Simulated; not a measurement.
Tetragonal deformation path in Rb$_{2}$Te

Method: DFT PBEsol, scalar-relativistic, plane waves, PAW. Settings: plane waves to 420 eV, k-mesh 6×6×6 (Γ-centred), Gaussian smearing 0.05 eV. Spin–orbit coupling is left out, which matters for the heavy elements here. No spin polarisation. Energies are free energies at this smearing, counted from the undisturbed cell; pressure is positive in compression.

Zero of the scan (as given, not relaxed at this level; it stands at -0.5 GPa, and it needn't be the usual structure):

```xyz
3
Lattice="0.0000 4.2811 4.2811 4.2811 0.0000 4.2811 4.2811 4.2811 0.0000" Properties=species:S:1:pos:R:3 pbc="T T T"
Rb    2.1406    2.1406    2.1406
Rb    6.4217    6.4217    6.4217
Te    0.0000    0.0000    0.0000
```

At fixed volume and fractional coordinates, lengths along (0.000, 0.000, 1.000) are scaled against those across it; ρ is that ratio over its starting value.

Question: Over the sampled range (0.650 to 1.500), is the undisturbed cell the lowest point?

Answer: Yes, every other sampled point lies higher.

Question: Does the gap on the k-mesh survive along the scan?

Answer: It is 1.83 eV at the start and stays between 0.65 and 1.83 eV.

The scan:

```csv
ρ,ΔE (meV/atom)
0.650,277.0
0.707,169.8
0.780,83.9
0.850,35.5
0.920,9.4
0.960,2.3
1.000,0.0
1.050,3.4
1.100,13.2
1.200,51.2
1.300,112.6
1.414,209.5
1.500,300.4
```

Time and hardware: 13 of the runs behind this (PBEsol single point; inputs of 3 atoms) needed 3.6 to 7 s of wall time each (median 5.9 s), on one thread (processor not recorded). Launch command: `dft run input.yaml --threads 1 --pin off --max-ram 1228MiB --backend cpu --events-out ev --progress --plain --runs-dir out`. The program was a development build.
